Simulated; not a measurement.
SnTe (rock salt), relaxed and computed with several functionals (plane waves, PAW).

```tsv
functional	a (Å)	gap (eV)	ΔH_f (eV/atom)	B₀ by P(V) fit (GPa)	K_Hill (GPa)	G_Hill (GPa)	Θ_D (K)
LDA	[?]	[?]	[?]	[?]	[?]	[?]	[?]
PBEsol	6.288	none	-0.28	47.2	46.9	29.4	222
r²SCAN	6.374	0.14	-0.26	43.8	44.5	30.5	227
```

Q: Fill in the missing entries.

A: 
- LDA, a (Å): 6.236
- LDA, gap (eV): none
- LDA, ΔH_f (eV/atom): -0.27
- LDA, B₀ by P(V) fit (GPa): 50.5
- LDA, K_Hill (GPa): 50.1
- LDA, G_Hill (GPa): 31.0
- LDA, Θ_D (K): 227

Unstable at this level: SnTe, rock salt with r²SCAN. All cells were relaxed under the symmetry of their starts (and spin orders); stability against distortions was not tested throughout. Spin–orbit coupling is left out wherever it is not named.

Potentials: the later of the program's two PAW sets.

The program is a plane-wave DFT code.

Formation energies count from the lowest solids of the elements computed at the same level, not from gases.
